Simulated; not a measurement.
A starting guess for Os:

```yaml
crystal:
  lattice:
    - [2.74000, 0.00000, 0.00000]
    - [-1.37000, 2.37291, 0.00000]
    - [0.00000, 0.00000, 4.32646]
  atoms:
    - { symbol: Os, position: [0.33333, 0.66667, 0.75000] }
    - { symbol: Os, position: [0.66667, 0.33333, 0.25000] }
```

Question: What pressure does DFT-PBEsol with PAW potentials find here?

Answer: -5.2 GPa.

Question: Cell and atoms are relaxed under the start's symmetry. What changes?

Answer: The volume shrinks by 1.2 % and the energy changes by -3 meV/atom; space group P6_3/mmc. Structure at the end of this first relaxation, on a 14×14×8 k-mesh:
```yaml
crystal:
  lattice:
    - [2.72977, 0.00000, 0.00000]
    - [-1.36489, 2.36405, 0.00000]
    - [0.00000, 0.00000, 4.30593]
  atoms:
    - { symbol: Os, position: [0.33333, 0.66667, 0.75000] }
    - { symbol: Os, position: [0.66667, 0.33333, 0.25000] }
```

The cell was relaxed with PBEsol under the symmetry of its start. The run is not spin-polarised. Spin–orbit coupling is left out wherever it is not named.

Potentials: the later of the program's two PAW sets.
